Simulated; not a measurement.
ZrS$_{2}$ (CdI2 type)

```xyz
3
Lattice="3.6348 0.0000 0.0000 -1.8174 3.1478 0.0000 0.0000 0.0000 5.7202" Properties=species:S:1:pos:R:3 pbc="T T T"
Zr     0.0000     0.0000     0.0000
S      0.0000     2.0985     1.4605
S      1.8174     1.0493     4.2597
```

In this cell atom 1 (Zr, nearest neighbour S at 2.557 Å; its periodic images, 3.6 Å or more away, move with it) is moved by s along Cartesian x, unit vector (1.000, 0.000, 0.000); all other atoms and the cell stay fixed.

Level of theory: PBE-D3(BJ) (plane waves to 420 eV, PAW, scalar-relativistic). k mesh 8×8×5 (Γ-centred), Fermi-Dirac smearing 0.05 eV. F∥ is the force on the atom along that direction. ZrS2 is run without spin polarisation. ZrS2 was relaxed with its symmetry unable to fall.

```csv
s (Å),F∥ (eV/Å)
-0.510,4.567
-0.408,3.083
-0.306,1.872
-0.204,0.976
-0.102,0.383
0.000,0.000
0.102,-0.383
0.204,-0.976
0.306,-1.872
0.408,-3.083
0.510,-4.567
```

### Question
What is the force constant k = d²E/ds² of this move at s = 0?

### Answer
3.41 eV/Å². The forces along the line at the two nearest points give (0.383 − (-0.383)) / (2·0.102) = 3.75 eV/Å²; the next pair corrects for the finite step.

(A displaced cell: forces are minus the slopes of the energy, force constants its curvatures, and phonons follow from these.)
